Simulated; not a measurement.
MoN (rock salt, Fm-3m) at seven volumes, DFT-LDA with PAW potentials, scaled uniformly. One row is withheld.

```
V (Å³/atom)  P (GPa)
-----------  -------
8.840          44.01
9.132          26.89
9.423          12.36
9.715           0.02
10.006        -10.45
10.298        -19.34
10.589             ?
```

Task: Fit the shown pressures and predict the withheld one.

Result: Third-order Birch–Murnaghan: P = (3/2)B₀(x^(7/2) − x^(5/2))[1 + (3/4)(B′ − 4)(x − 1)] with x = (V₀/V)^(2/3). Least squares on the six rows gives V₀ = 9.716 Å³/atom, B₀ = 378.0 GPa, B′ = 4.42. At V = 10.589, x = 0.9443 and P = -26.90 GPa. The run itself gave -26.87 GPa.

The workflow started from a Materials Project entry (that database holds measured and hypothetical structures alike); the Crystallography Open Database copy checked does not list it. COD files the formula under space group No. 186. Its standing as an ambient phase is unchecked. The cell was relaxed with LDA under the symmetry of its start. At this level the phase is mechanically unstable. The run is not spin-polarised.

Potentials: the later of the program's two PAW sets.
